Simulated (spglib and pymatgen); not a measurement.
# ZrSi structure problem

Space group Cmcm (No. 63); a = 3.771 Å, b = 9.947 Å, c = 3.757 Å, α = 90.00°, β = 90.00°, γ = 90.00°

```tsv
atom	site	symmetry	x	y	z
Zr	4c	m2m	0.0000	0.3549	0.2500
Si	4c	m2m	0.0000	0.0782	0.2500
```

Problem. Which lines does a powder of this crystal give with Ag Kα radiation (λ = 0.560885 Å)?

Solution. Simulated powder pattern, Ag Kα, λ = 0.560885 Å (kinematic, ideal powder, no thermal factors, no anomalous dispersion; the 30 strongest lines at most, above 1 %, up to 2θ = 30°):

| 2θ (°) | d (Å) | I/Imax (%) | hkl |
|---|---|---|---|
| 9.12 | 3.526 | 14 | (110) |
| 10.74 | 2.998 | 42 | (021) |
| 12.52 | 2.571 | 100 | (111) |
| 12.93 | 2.490 | 47 | (130) |
| 12.95 | 2.487 | 26 | (040) |
| 15.53 | 2.076 | 31 | (131) |
| 15.55 | 2.074 | 19 | (041) |
| 17.11 | 1.886 | 21 | (200) |
| 17.17 | 1.878 | 21 | (002) |
| 19.48 | 1.658 | 5.3 | (112)+(060) |
| 20.24 | 1.596 | 15 | (221) |
| 20.27 | 1.593 | 19 | (151) |
| 21.31 | 1.517 | 8.0 | (061) |
| 21.51 | 1.503 | 12 | (240) |
| 21.56 | 1.500 | 23 | (132) |
| 21.57 | 1.499 | 12 | (042) |
| 23.19 | 1.395 | 12 | (241) |
| 24.33 | 1.331 | 15 | (202) |
| 24.35 | 1.330 | 14 | (170) |
| 26.70 | 1.214 | 3.3 | (023) |
| 27.41 | 1.184 | 10 | (311) |
| 27.45 | 1.182 | 7.3 | (261) |
| 27.49 | 1.180 | 6.7 | (081) |
| 27.50 | 1.180 | 10 | (113) |
| 27.61 | 1.175 | 5.2 | (330) |
| 27.66 | 1.173 | 11 | (242) |
| 28.95 | 1.122 | 4.9 | (331) |
| 29.03 | 1.119 | 4.8 | (133) |
| 29.04 | 1.118 | 2.9 | (043) |
| 29.95 | 1.085 | 15 | (172) |

The structure is the DFT-relaxed one (GGA, GGA+U or r2SCAN) of Materials Project entry mp-11322. Analysis: spglib and pymatgen, 0.01 Å.
